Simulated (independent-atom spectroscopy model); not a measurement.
## Photoelectron survey of Cd₃P₂

Material: Cd₃P₂, density 5.957 g/cm³ (from a cell in the Crystallography Open Database). Simulated without chemical shifts from Dirac-Slater cross sections, dipole angular factors and TPP-2M paths; analyser transmission is flat. The TPP-2M gap parameter is set to 0, which shortens the paths if the solid is an insulator. The tabulated P 2p energy lies about 5 eV above that of elemental phosphorus, near the values of phosphates. Listed are full shells bound by more than 14 eV, with kinetic energy above 150 eV and area above 1 % of the strongest (a doublet is listed only if both partners pass the cuts on binding and kinetic energy, and then whole if its stronger partner passes 1 %); Auger lines and the 2s levels of N, O and F are left out, and shallow levels are bands in real solids.

Conditions: photon energy 1486.7 eV, 54.7° between source and analyser.

Peaks as binding energy (eV) (assignment, relative intensity): 63.9 (Cd 4p, 23.5), 109.8 (Cd 4s, 7.1), 135.3 (P 2p3/2, 5.3), 136.2 (P 2p1/2, 2.7), 189.3 (P 2s, 7.7), 405.2 (Cd 3d5/2, 100.0), 411.9 (Cd 3d3/2, 68.8), 618.4 (Cd 3p3/2, 62.1), 652.6 (Cd 3p1/2, 29.9), 772.0 (Cd 3s, 19.6).
